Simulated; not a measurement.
**VH₃ and its competing phases**

Computed with DFT PBE, scalar-relativistic, plane waves, PAW. Settings: cutoff 420 eV, Γ-centred meshes spaced at most about 0.3 Å⁻¹, and about 0.25 Å⁻¹ or finer for metals (2π included), Gaussian smearing. Spin is collinear in cells that carry moments; the others ran without spin or lost their moments.

Energies over the elements count from the elements' standard structures at the same level (H₂ as a molecule), with no fitted energy shifts.

Temperature and zero-point effects are left out. With hydrogen, zero-point motion can shift formation energies by some tens of meV/atom. Another magnetic order may lie lower.

The competitors are the elements and 3 reference phases of this chemical system (from databases or known types: V2H, VH, VH2), relaxed at the same level; other known phases may be missing.

The candidate was reached from: ZrIr3 type (Pm-3m).

```yaml
crystal:
  lattice:
    - [2.77309, 0.00000, 0.00000]
    - [0.00000, 2.77309, 0.00000]
    - [0.00000, 0.00000, 2.77309]
  atoms:
    - { symbol: V, position: [0.00000, 0.00000, 0.00000] }
    - { symbol: H, position: [0.00000, 0.50000, 0.50000] }
    - { symbol: H, position: [0.50000, 0.00000, 0.50000] }
    - { symbol: H, position: [0.50000, 0.50000, 0.00000] }
```

The lowest competing mixture at this composition:

| phase | space group | source | share of atoms | ΔE_f (eV/atom) |
| --- | --- | --- | --- | --- |
| H₂ gas | - | element | 0.2500 | 0.000 |
| VH2 | Fm-3m (No. 225) | Materials Project | 0.7500 | -0.210 |

Problem. What are the hull's energy here, the candidate's formation energy and its margin?

Solution. The hull lies at -0.158 eV/atom, the weighted sum of the last column. The candidate has 0.080 eV/atom, which is 0.24 eV/atom above it. The candidate matches no cell in the subsets of the Crystallography Open Database and the Materials Project at hand. Such a cell could exist only far from equilibrium. It has the Cu3Au (L1_2) type. It carries parallel moments up to 0.3 μB.
